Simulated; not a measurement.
NiO: computed property card

NiO:
```
CELL_PARAMETERS angstrom
      3.71684     0.00000     0.00000
      0.00000     3.71684     0.00000
      0.00000     0.00000     3.32244
ATOMIC_POSITIONS crystal
  Ni 0.50000 0.00000 0.12142
  Ni 0.00000 0.50000 0.87858
  O  0.00000 0.00000 0.00000
  O  0.50000 0.50000 0.00000
```

Space group P4/nmm (No. 129); conventional cell a = b = 3.717 Å, c = 3.322 Å, α = β = γ = 90.00°.

Method: plane-wave PAW PBE. Geometry: relaxed at this level of theory. Other levels are named where they apply.

**Cell and energy**

Volume per atom: 11.47 Å³
Density: 5.40 g/cm³
Formation energy from the elements (no fitted shifts): -0.46 eV/atom

**Electronic structure**

- Electronic character = metallic (no gap)
- Density of states at the Fermi level = 0.88 states/eV per atom (mean over ±0.08 eV)

**Magnetism**

- Magnetic order = non-magnetic (starting moments vanished)

The cell is a constructed one: a structure type filled with these elements; neither database checked (COD, Materials Project) lists it. It is not the phase usual at ambient conditions (space group No. 225). The cell was relaxed with PBE under the symmetry of its start; whether a distortion lowers the energy is not shown. The workflow began spin-polarised and lost its moments. No Hubbard U is applied. The compound may be a true metal, but semilocal functionals without U, or a wrong spin order, can also close a gap. The references are the lowest solids computed at this level, not always the standard phases (solids in place of the gases).

Potentials: the later of the program's two PAW sets.
